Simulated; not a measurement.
ZnAu (CsCl type), relaxed and computed with several functionals (plane waves, PAW). Much of their spread follows the volume that each gives.

```
functional  V (Å³/atom)  highest Γ mode, no LO–TO term (cm⁻¹)
----------  -----------  ------------------------------------
PBEsol            15.31                                   144
PBE               16.18                                   129
r²SCAN            15.61                                     ?
LDA               14.83                                   149
```

**Question.** Fit a straight line to ln ω against ln V and predict the withheld value.

**Answer.** Least squares on the 3 shown rows: ln ω = -1.69 × ln V + (9.569), with a scatter of 1 %. For r²SCAN this gives 138. The run itself gave 136, a miss about as large as the scatter.

All cells were relaxed under the symmetry of their starts (and spin orders); stability against distortions was not tested throughout. Spin–orbit coupling is left out wherever it is not named.

Potentials: the later of the program's two PAW sets.

The program is a plane-wave DFT code.
